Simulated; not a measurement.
BaFe2P2:
Space group I4/mmm (No. 139); a = b = 3.817 Å, c = 12.306 Å, α = β = γ = 90.00°

```
atom  site  symmetry       x       y       z
----  ----  --------  ------  ------  ------
Ba      2a     4/mmm  0.0000  0.0000  0.0000
Fe      4d      -4m2  0.0000  0.5000  0.2500
P       4e       4mm  0.0000  0.0000  0.3392
```
(The calculation used a cell of 5 atoms; values per cell refer to that cell.)

Relaxed with PBE.

Task: Which orbitals make up the states near the Fermi level in plane-wave PAW PBE?

Result: Within 0.5 eV of the Fermi level: Fe 3d 76 %, P 3p 13 %, outside the projected shells 7 %. Projections are on Löwdin-orthogonalised atomic valence shells; empty p or d shells of many metals are not among them.

Task: Tabulate the density of states.

Result: States/eV per cell of 5 atoms, in 0.25 eV bins, energy from the Fermi level.

| E (eV) | total | Fe 3d | P 3p | Fe 4s |
|---|---|---|---|---|
| -7.85 | 0.00 | 0.00 | 0.00 | 0.00 |
| -7.60 | 0.00 | 0.00 | 0.00 | 0.00 |
| -7.35 | 0.00 | 0.00 | 0.00 | 0.00 |
| -7.10 | 0.00 | 0.00 | 0.00 | 0.00 |
| -6.85 | 0.00 | 0.00 | 0.00 | 0.00 |
| -6.60 | 0.00 | 0.00 | 0.00 | 0.00 |
| -6.35 | 0.00 | 0.00 | 0.00 | 0.00 |
| -6.10 | 0.00 | 0.00 | 0.00 | 0.00 |
| -5.85 | 0.24 | 0.05 | 0.14 | 0.05 |
| -5.60 | 1.30 | 0.29 | 0.72 | 0.23 |
| -5.35 | 1.97 | 0.46 | 1.09 | 0.28 |
| -5.10 | 3.23 | 0.64 | 1.87 | 0.35 |
| -4.85 | 3.57 | 0.88 | 1.97 | 0.26 |
| -4.60 | 3.36 | 0.75 | 1.97 | 0.24 |
| -4.35 | 1.36 | 0.36 | 0.78 | 0.08 |
| -4.10 | 1.21 | 0.43 | 0.62 | 0.03 |
| -3.85 | 2.94 | 1.18 | 1.49 | 0.06 |
| -3.60 | 11.02 | 4.30 | 6.04 | 0.09 |
| -3.35 | 10.30 | 3.64 | 6.03 | 0.06 |
| -3.10 | 6.06 | 2.19 | 3.59 | 0.02 |
| -2.85 | 1.16 | 0.60 | 0.49 | 0.00 |
| -2.60 | 1.47 | 1.19 | 0.19 | 0.00 |
| -2.35 | 1.53 | 1.42 | 0.04 | 0.00 |
| -2.10 | 3.02 | 2.65 | 0.06 | 0.01 |
| -1.85 | 2.96 | 2.59 | 0.08 | 0.01 |
| -1.60 | 2.83 | 2.46 | 0.11 | 0.01 |
| -1.35 | 3.31 | 2.83 | 0.18 | 0.01 |
| -1.10 | 7.06 | 6.02 | 0.34 | 0.08 |
| -0.85 | 9.17 | 7.95 | 0.40 | 0.07 |
| -0.60 | 9.09 | 7.50 | 0.68 | 0.08 |
| -0.35 | 5.25 | 4.56 | 0.37 | 0.03 |
| -0.10 | 2.88 | 2.15 | 0.45 | 0.02 |
| 0.15 | 2.14 | 1.39 | 0.46 | 0.02 |
| 0.40 | 1.87 | 0.94 | 0.45 | 0.05 |
| 0.65 | 3.42 | 1.46 | 0.68 | 0.10 |
| 0.90 | 5.19 | 2.96 | 0.91 | 0.12 |
| 1.15 | 4.97 | 3.21 | 1.02 | 0.11 |
| 1.40 | 3.85 | 1.95 | 1.04 | 0.04 |
| 1.65 | 3.60 | 1.51 | 1.10 | 0.04 |
| 1.90 | 2.49 | 0.87 | 0.83 | 0.03 |
| 2.15 | 2.12 | 0.66 | 0.76 | 0.03 |
| 2.40 | 1.55 | 0.47 | 0.55 | 0.01 |
| 2.65 | 2.00 | 0.56 | 0.66 | 0.02 |
| 2.90 | 2.51 | 0.64 | 0.77 | 0.02 |
| 3.15 | 1.65 | 0.31 | 0.31 | 0.03 |
| 3.40 | 1.03 | 0.12 | 0.10 | 0.04 |
| 3.65 | 1.40 | 0.12 | 0.10 | 0.09 |
| 3.90 | 3.03 | 0.28 | 0.18 | 0.19 |
| 4.15 | 4.10 | 0.36 | 0.22 | 0.21 |
| 4.40 | 4.41 | 0.30 | 0.17 | 0.28 |
| 4.65 | 4.99 | 0.29 | 0.22 | 0.36 |

The first step of the workflow began from a Materials Project structure, measured or hypothetical; the Crystallography Open Database files this formula in space group No. 139, but the cells were not matched. Its standing as an ambient phase is unchecked. Symmetry was held in the PBE relaxation; its stability against distortions is not shown here. No spin polarisation was allowed. Scalar-relativistic: spin–orbit coupling is off unless named, which matters more the heavier the elements.

Potentials: the later of the program's two PAW sets.
